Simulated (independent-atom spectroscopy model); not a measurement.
**Ba₂SmBiO₆: X-ray fluorescence**

Material: Ba₂SmBiO₆, density 7.087 g/cm³ (from a DFT-relaxed cell). Simulated primary fluorescence of a thick homogeneous sample (Sherman equation, xraylib cascade cross sections); no secondary enhancement or detector response. Only a fixed set of main lines is modelled (Kα, Kβ; from Sc Lℓ, Lη, Lα, Lβ1-4,6,15, Lγ1-3; from Gd Mα and Mβ, which are rough), and Siegbahn partners within 80 eV are merged at their weighted mean. Lines under 1 keV or 0.3 % are left out.

Input settings:

```yaml
task: "xrf"
elements: ["Ba", "Sm", "Bi", "O"]
counts: [2, 1, 1, 6]
density: 7.087   # g/cm^3
photon_energy: 40.0   # keV
incidence_angle: 90   # deg
take_off_angle: 30   # deg
```

Conditions: 40 keV photons, incidence 90°, take-off 30° from the surface.

```
energy (keV)  assignment  relative intensity  depth (μm)
       4.465    Ba Lα1,2                0.46         1.4
      10.839      Bi Lα1                 2.0         5.1
      12.976   Bi Lβ2,15                0.67         7.9
      13.024      Bi Lβ1                 2.0         8.0
      13.211      Bi Lβ3                0.33         8.3
      15.248      Bi Lγ1                0.46         8.9
      31.817      Ba Kα2                53.1          34
      32.194      Ba Kα1               100.0          35
      36.353    Ba Kβ1,3                35.6          42
      37.257      Ba Kβ2                 7.9          43
```

The depth is the 1/e sampling depth of each line in this geometry.

Q: How do the shares of the listed intensity compare with the atomic fractions?

A: Ba: 97.3 % of the intensity, 20.0 % of the atoms; Bi: 2.7 % of the intensity, 10.0 % of the atoms. Excitation, fluorescence yield and absorption in the matrix differ from line to line. No peak is listed for Sm, O (not excited, outside the range or under the cut).
